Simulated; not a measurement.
Ca₃AsN (anti-perovskite, space group No. 221), plane-wave PAW PBE, all energies at zero smearing, with the estimated change up to a 700 eV cutoff added, with one set of potentials and settings (totals compare only within such a set). Cell of 5 atoms (3 Ca, 1 As, 1 N): -10696.172 eV.

```tsv
element	reference phase	E (eV/atom)
Ca	Fm-3m, 1 atoms in the cell	-1816.8597
As	R-3m, 2 atoms in the cell	-4856.1377
N	Pa-3, 8 atoms in the cell	-384.0325
```

Formation energy per atom, worked out: (-10696.172 − 3×(-1816.8597) − 1×(-4856.1377) − 1×(-384.0325))/5 = -1.084 eV/atom (-105 kJ per mol of atoms), at 0 K, without zero-point energy or fitted corrections.

Space group Pm-3m (anti-perovskite). The workflow started from a Materials Project entry (that database holds measured and hypothetical structures alike); the Crystallography Open Database copy checked does not list it. COD files the formula under space group No. 62, so this cell is another polymorph or a model. Its standing as an ambient phase is unchecked. The cell was relaxed with PBE under the symmetry of its start; whether a distortion lowers the energy is not shown. The references are the lowest solids computed at this level, not always the standard phases (solids in place of the gases).

Potentials: the later of the program's two PAW sets.
